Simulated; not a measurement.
Ga2Pt (fluorite or antifluorite type, Fm-3m) under volume change, the unnamed program at the PBE level (PAW), scaled uniformly.

```
V (Å³/atom)  E − E(relaxed) (meV/atom)  P (GPa)
-----------  -------------------------  -------
16.443                            62.7    13.67
16.985                             ___      ___
17.527                             6.1     3.70
18.069                             0.0     0.01
18.611                             ___      ___
19.153                            19.0    -5.21
19.695                            39.8    -6.98
```

Problem. Fill in the missing entries.

Solution. 
- 18.611, E − E(relaxed) (meV/atom): 5.1
- 18.611, P (GPa): -2.91
- 16.985, E − E(relaxed) (meV/atom): 26.0
- 16.985, P (GPa): 8.22

Problem. What does a third-order Birch–Murnaghan fit give for V₀, B₀ and B′?

Solution. V₀ = 18.08 Å³/atom, B₀ = 108 GPa, B′ = 6.3.

The workflow started from an entry of the Crystallography Open Database (COD). Whether it is the stable phase at ambient conditions was not checked. Symmetry was held in the PBE relaxation; whether a distortion lowers the energy is not shown. No spin polarisation was allowed. Scalar-relativistic: spin–orbit coupling is off unless named, which matters more the heavier the elements.

Potentials: the later of the program's two PAW sets.
